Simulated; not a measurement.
CuTaN2 (from a published structure), relaxed with r2SCAN, was run in a PAW code under altered settings. All numbers are computed, without spin polarisation but where a row says otherwise.

```
CELL_PARAMETERS angstrom
1.56974 0.90629 5.79530
-1.56974 0.90629 5.79530
0.00000 -1.81258 5.79530
ATOMIC_POSITIONS crystal
Ta 0.50000 0.50000 0.50000
Cu 0.00000 0.00000 0.00000
N 0.10613 0.10613 0.10613
N 0.89387 0.89387 0.89387
```

The base run's other keys:
```yaml
kpoints:
  mp_grid: { grid: [6, 6, 6] }
hamiltonian:
  xc: pbesol
scf:
  occupations: { method: fixed }
  n_extra_bands: 5
```

It takes 8 iterations with 973 plane waves at 420 eV and 32 k points, and leaves a mean stress of -2.64 GPa. The gap over this mesh is 0.433 eV. It ran on 4 threads of Arm Neoverse N1, with other jobs on the host.

Outcomes, with energy and stress as changes against the base:
```
                                setting            outcome  ΔF (meV/atom)  Δ mean stress (GPa)  gap on the mesh (eV)  iterations  wall time
                 basis.ecutrho_ratio: 8          converged            0.0                 0.00                 0.433           8      1.6 s
                   scf.mixing.beta: 1.9            refused              –                    –                     –           –     0.02 s
        kpoints.mp_grid.grid: [3, 3, 3]          converged            +62                +0.27                 0.627           8     0.82 s
             hamiltonian.dispersion: d4          converged           -166                -2.26                 0.433           8      1.6 s
       scf.mixing.preconditioner: resta          converged            0.0                 0.00                 0.433           7      1.4 s
                     scf.mixing.ndim: 1      not converged              –                    –                     –          55      8.3 s
        kpoints.mp_grid.grid: [8, 8, 1]  converged, warned            +29                -0.07                 0.823           8      1.2 s
hamiltonian.pseudopotentials: ultrasoft            refused              –                    –                     –           –     0.01 s
                   scf.n_extra_bands: 1          converged            0.0                 0.00                 0.433           8      1.4 s
                     basis.ecutwfc: 500          converged           -3.0                 0.00                 0.434           8      1.8 s
                     scf.mixing.ndim: 2          converged            0.0                 0.00                 0.433          16      2.1 s
                    hamiltonian.xc: lda          converged              –                -5.14                 0.413           9      1.5 s
                   hamiltonian.xc: b3pw            refused              –                    –                     –           –     0.01 s
```
A dash marks a value that wasn't obtained or can't be compared. Stress is positive in compression. Its mean hides that meshes of lower symmetry stress the axes unequally. The base took 1.6 s.

- scf.mixing.beta: 1.9. The program doesn't start. Error: invalid value for `scf.mixing.beta`: must be finite and in (0, 1]; got 1.9
- kpoints.mp_grid.grid: [3, 3, 3]. The free energy moves by +62 meV an atom, the mean stress by +0.27 GPa (single components by up to 1.2) and the gap on the mesh by +0.194 eV (to 0.627). The gap changes mostly because other points are sampled; a mesh that misses a band edge overestimates it. The mesh is too coarse.
- hamiltonian.dispersion: d4. The free energy moves by -166 meV an atom, the mean stress by -2.26 GPa and the gap on the mesh by 0.000 eV (to 0.433). A pairwise correction adds to energy, forces and stress and leaves the bands alone.
- scf.mixing.ndim: 1. The calculation stopped without meeting its thresholds. It stopped after 55 iterations; the base needs 8. Nothing that it printed is a property of the solid. Error: did not converge after 55 iterations: dr2 = 2.34e1 (threshold 1.00e-7), under the density mixer `msr1`, which `scf.mixing.algorithm: auto` chose by the deck's other keys (type `scf.mixing.algorithm: msr1` to keep it) […]
- kpoints.mp_grid.grid: [8, 8, 1]. The free energy moves by +29 meV an atom, the mean stress by -0.07 GPa (single components by up to 2.9) and the gap on the mesh by +0.390 eV (to 0.823). The mesh breaks the crystal's symmetry, so the stress, and any force that symmetry no longer fixes, lose it too. The gap changes mostly because other points are sampled; a mesh that misses a band edge overestimates it. The mesh is too coarse. Warned: symmetry narrowed by mesh.
- hamiltonian.pseudopotentials: ultrasoft. It is rejected at once. Error: YAML parse error: line 15 column 29: unknown variant `uspp`, expected one of nc, nc_fr, paw, paw_fr, all_electron
- hamiltonian.xc: lda. The mean stress moves by -5.14 GPa and the gap on the mesh by -0.020 eV (to 0.413). It's another functional on the same cell, so totals aren't comparable.
- hamiltonian.xc: b3pw. It is rejected at once. Error: YAML parse error: line 14 column 7: hamiltonian.xc: unknown variant `b3pw`, expected one of […]

Within 1 meV an atom, 0.1 GPa and 0.005 eV of the base stay: basis.ecutrho_ratio: 8; scf.mixing.preconditioner: resta; scf.n_extra_bands: 1; scf.mixing.ndim: 2.

No spin-orbit coupling is included; it can move band edges with weight on the heavy atoms by tenths of an eV.
